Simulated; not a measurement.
Trial structures of CCl₂F₂

CCl₂F₂ was placed in 9 structures, taken from a database of computed structures, borrowed from other compounds or built from prototypes, and relaxed with PBEsol and then r2SCAN+rVV10, symmetry kept. Energies are static, from a final single point; gaps are the least over its mesh and special points. Computed values for non-magnetic cells; some structures come from databases, others from prototypes and may be hypothetical.

```csv
start,ends in,volume (Å³/atom),"energy, r2SCAN+rVV10 (meV/atom)","gap, r2SCAN+rVV10 (eV)",shaken (PBEsol)
database cell P1 (10 atoms),Fdd2,18.75,0,6.00,not tested
CaGa2As2 type (No. 166),R-3m,15.34,1650,metal,not tested
CaBe2N2 type (No. 140),I4/mcm,26.56,1391,metal,not tested
MgH2O2 type (No. 164),P-3m1,16.21,1769,metal,not tested
MgH2O2 type (No. 5),C2,19.85,8,6.18,falls 3 meV
BaAg2O2 type (No. 141),I4_1/amd,15.92,1763,metal,not tested
database cell Fdd2 (10 atoms),Fdd2,18.77,0,5.99,not tested
BaCu2S2 type (No. 139),I4/mmm,16.06,2518,metal,not tested
CaSi2Ni2 type (No. 139),I4/mmm,12.76,2520,metal,not tested
```
Energies count from the lowest cell; the last column tells what a randomly displaced small cell does when relaxed without symmetry, which tests only the distortions that fit it.

Of the symmetric cells the lowest is the one started from database cell Fdd2 (10 atoms), which ends in Fdd2 (No. 43), 8 meV an atom below the next (MgH2O2 type (No. 5)). With PBEsol some shaken cells land within 15 meV an atom of the lowest symmetric one. Other structures, not tried here, could lie lower.

The start from database cell P1 (10 atoms) relaxes into the same structure as database cell Fdd2 (10 atoms). The falls are PBEsol's, in meV an atom on the shaken cell's own mesh; a cell that falls isn't a minimum, and its place in the table may change once it distorts.

The cells in order of energy (the first three):
- database cell Fdd2 (10 atoms): Fdd2, 18.77 Å³ an atom. Around C lie 2 F at 1.34 Å and 2 Cl at 1.76 Å; around Cl lie 1 C at 1.76 Å; around F lie 1 C at 1.34 Å.
- MgH2O2 type (No. 5): C2, 19.85 Å³ an atom. C is surrounded by 2 F at 1.33 Å and 2 Cl at 1.77 Å; Cl is surrounded by 1 C at 1.77 Å; F is surrounded by 1 C at 1.33 Å.
- CaBe2N2 type (No. 140): I4/mcm, 26.56 Å³ an atom. Around C lie 2 C at 1.34 Å; around Cl lie 1 F at 1.68 Å; around F lie 1 Cl at 1.68 Å.

The lowest symmetric cell:
```
C Cl F
1.0
     0.00000    7.35500    2.52650
     5.05058    0.00000    2.52650
     5.05058    7.35500    0.00000
C Cl F
2 4 4
Direct
  0.00058 0.00058 0.99942
  0.25058 0.25058 0.24942
  0.36636 0.02592 0.70433
  0.02592 0.36636 0.90339
  0.34661 0.54567 0.22408
  0.54567 0.34661 0.88364
  0.81454 0.87466 0.04872
  0.87466 0.81454 0.26208
  0.98792 0.20128 0.37534
  0.20128 0.98792 0.43546
```

For some runs the program warns that the potential is rough where the density is thin, which bears on the empty states there.

Wall-clock times with 5 to 10 atoms in the input: r2SCAN+rVV10 single point (9 runs), 11 to 53 s each; PBEsol relaxation (10 runs), 34 s to 3.8 min each; r2SCAN+rVV10 relaxation (9 runs), 41 s to 5.3 min each. They ran on 2 to 4 threads of various Arm Neoverse and Intel Xeon processors. Launch command of the longest: `dft run input.yaml --threads 4 --pin off --max-ram 4608MiB --backend cpu --events-out ev --progress --plain --runs-dir out`. This isn't a like-for-like benchmark. The hosts were shared, and the program was a development build.
